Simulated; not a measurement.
MgSe:
```yaml
crystal:
  lattice:
    - [0.00000, 2.97346, 2.97346]
    - [2.97346, 0.00000, 2.97346]
    - [2.97346, 2.97346, 0.00000]
  atoms:
    - { symbol: Se, position: [0.75000, 0.75000, 0.75000] }
    - { symbol: Mg, position: [0.00000, 0.00000, 0.00000] }
```

Tensor components refer to the Cartesian frame of this cell.

Task: Give the high-frequency dielectric tensor and the Born effective charge tensors of the independent atoms from DFPT, DFT-r²SCAN with PAW potentials.

Result: 
ε∞:
```
4.24  0.00  0.00
0.00  4.24  0.00
0.00  0.00  4.24
```
Z* of atom 1 (Se), rows: field, columns: displacement, in e:
```
-1.89   0.00   0.00
 0.00  -1.89   0.00
 0.00   0.00  -1.89
```
Z* of atom 2 (Mg), rows: field, columns: displacement, in e:
```
1.89  0.00  0.00
0.00  1.89  0.00
0.00  0.00  1.89
```

Static charges for comparison (Bader): Se1 -1.65, Mg2 +1.65 e. Born charges measure polarisation by displacement and can exceed these by far.

Space group F-43m (zinc blende). The cell is a constructed one: a structure type filled with these elements; the Crystallography Open Database copy checked does not list it. COD files the formula under space group No. 225. Its standing as an ambient phase is unchecked. The r²SCAN relaxation kept the symmetry of its start; its stability against distortions is not shown here. Scalar-relativistic: spin–orbit coupling is off unless named, which matters more the heavier the elements.

Potentials: the later of the program's two PAW sets.
